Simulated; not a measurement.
Given:

BeRh:
```xyz
2
Lattice="2.7527 0.0000 0.0000 0.0000 2.7527 0.0000 0.0000 0.0000 2.7527" Properties=species:S:1:pos:R:3 pbc="T T T"
Be     1.3763     1.3763     1.3763
Rh     0.0000     0.0000     0.0000
```

This is the PBEsol-relaxed structure.

Task: All from PBEsol in a plane-wave PAW code, unless another level is named. Estimate the density of states at the Fermi level.

Result: 0.67 states/eV per atom (mean over ±0.08 eV).

Task: Give the formation energy from the elements (no fitted shifts).

Result: -0.62 eV/atom.

Task: Predict the gap with spin–orbit coupling.

Result: none (metallic).

Space group Pm-3m (CsCl type). A made-up cell: these elements were put on the sites of a structure type; the Crystallography Open Database copy checked does not list it. Its standing as an ambient phase is unchecked. The PBEsol relaxation kept the symmetry of its start; of distortions, only those at the zone centre were tested. No spin polarisation was allowed. The references are the lowest solids computed at this level, not always the standard phases. Spin–orbit coupling is left out wherever it is not named.

Potentials: the earlier of the program's two PAW sets. The files were generated under PBE; for other functionals the program regenerates the frozen cores, and for LDA and PBEsol the local potential too.
